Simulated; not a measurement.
# BLYP + D3(BJ) volumes against measured ones

Plane waves and PAW to 420 eV, scalar-relativistic (no spin–orbit coupling). k-meshes: ThGa2 8×8×6, ThGe2Os2 8×8×8, ThIr2 6×6×6, ThS 8×8×8, ThSi2 8×8×8, ThSi2Pd2 8×8×8. Gaussian smearing of 0.05 eV, spin: none. Each cell was relaxed to zero pressure and fitted.

```json
{"compound": "ThGa2", "space group": "P6/mmm", "measured volume (Å³/atom)": "22.17"}
{"compound": "ThGe2Os2", "space group": "I4/mmm", "measured volume (Å³/atom)": "18.12"}
{"compound": "ThIr2", "space group": "Fd-3m", "measured volume (Å³/atom)": "18.60"}
{"compound": "ThS", "space group": "Fm-3m", "measured volume (Å³/atom)": "22.93"}
{"compound": "ThSi2", "space group": "I4_1/amd", "measured volume (Å³/atom)": "20.35"}
{"compound": "ThSi2Pd2", "space group": "I4/mmm", "measured volume (Å³/atom)": "17.39"}
```

(1) How far off is BLYP + D3(BJ)?

Answers

(1) 
| compound | computed V0 (Å³/atom) | error (%) | B0 (GPa) |
| --- | --- | --- | --- |
| ThGa2 | 21.83 | -1.5 | 97 |
| ThGe2Os2 | 18.34 | +1.3 | 172 |
| ThIr2 | 18.79 | +1.1 | 211 |
| ThS | 23.08 | +0.6 | 120 |
| ThSi2 | 20.03 | -1.6 | 111 |
| ThSi2Pd2 | 17.51 | +0.7 | 150 |

Over these 6 crystals the mean error is +0.1 % and the mean absolute one 1.1 %. The measured cells are mostly at room temperature, the calculation at zero kelvin without zero-point motion; part of the error can come from the PAW datasets, made for PBE, and from the spin–orbit coupling left out. Runs with a U, poor fits and states in doubt are left out.

Caveats: pairwise dispersion coefficients are little tested past Rn; the cell was built from a structure type's sites at the measured volume (ThGa2, ThGe2Os2, ThS, ThSi2Pd2).

Timing: 36 of the runs behind this (inputs of 2 to 6 atoms) took 0.63 to 8.6 s of wall time each (median 4.3 s), on 4 to 8 threads of Arm Neoverse V1 or Arm Neoverse V2. Launch command of the longest: `dft run input.yaml --threads 8 --pin off --max-ram 12288MiB --backend cpu --events-out ev --progress --plain --runs-dir out`. The hosts were shared, and the program was a development build.
